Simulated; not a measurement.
Given:

Li$_{2}$O:
```xyz
3
Lattice="0.0000 2.3130 2.3130 2.3130 0.0000 2.3130 2.3130 2.3130 0.0000" Properties=species:S:1:pos:R:3 pbc="T T T"
O      0.0000     0.0000     0.0000
Li     1.1565     1.1565     1.1565
Li     3.4695     3.4695     3.4695
```

This is the PBE-relaxed structure.

**Question.** All from PBE in a plane-wave PAW code, unless another level is named. Give the band gap.

**Answer.** 4.98 eV (indirect).

**Question.** Next, the smallest direct gap on the standard path?

**Answer.** 5.24 eV.

**Question.** Next, the formation energy from the elements (no fitted shifts)?

**Answer.** -1.83 eV/atom.

**Question.** What about the weight of the valence-edge state by species (Voronoi cells)?

**Answer.** O 89 %, Li 11 %.

**Question.** And the weight of the conduction-edge state by species (Voronoi cells)?

**Answer.** Li 82 %, O 18 %.

**Question.** And the conduction-band minimum?

**Answer.** at X (3 equivalent valleys).

Space group Fm-3m (anti-fluorite). Symmetry was held in the PBE relaxation. The references are the lowest solids computed at this level, not always the standard phases (solids in place of the gases).

Potentials: the later of the program's two PAW sets.
